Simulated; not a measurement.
Rb$_{2}$TlAgF$_{6}$:
```
CELL_PARAMETERS angstrom
      0.00000     4.51858     4.51858
      4.51858     0.00000     4.51858
      4.51858     4.51858     0.00000
ATOMIC_POSITIONS crystal
  Rb 0.75000 0.75000 0.75000
  Rb 0.25000 0.25000 0.25000
  Tl 0.00000 0.00000 0.00000
  Ag 0.50000 0.50000 0.50000
  F  0.75960 0.24040 0.24040
  F  0.24040 0.75960 0.75960
  F  0.24040 0.75960 0.24040
  F  0.75960 0.24040 0.75960
  F  0.24040 0.24040 0.75960
  F  0.75960 0.75960 0.24040
```

Relaxed with r²SCAN.

Q: Give charges and volumes of the independent atoms from Bader basins, DFT-r²SCAN with PAW potentials.

A: 

```
atom  Bader charge (e)  Bader volume (Å³)
----  ----------------  -----------------
Rb1              +0.92               27.2
Tl3              +1.84               15.0
Ag4              +0.85               17.8
F5               -0.76               16.2
```

Space group Fm-3m. The first step of the workflow began from a Materials Project structure, measured or hypothetical; the Crystallography Open Database copy checked does not list it. Whether it is the stable phase at ambient conditions was not checked. The cell was relaxed with r²SCAN under the symmetry of its start; its stability against distortions is not shown here. No spin polarisation was allowed. Scalar-relativistic: spin–orbit coupling is off unless named, which matters more the heavier the elements.

Potentials: the later of the program's two PAW sets.
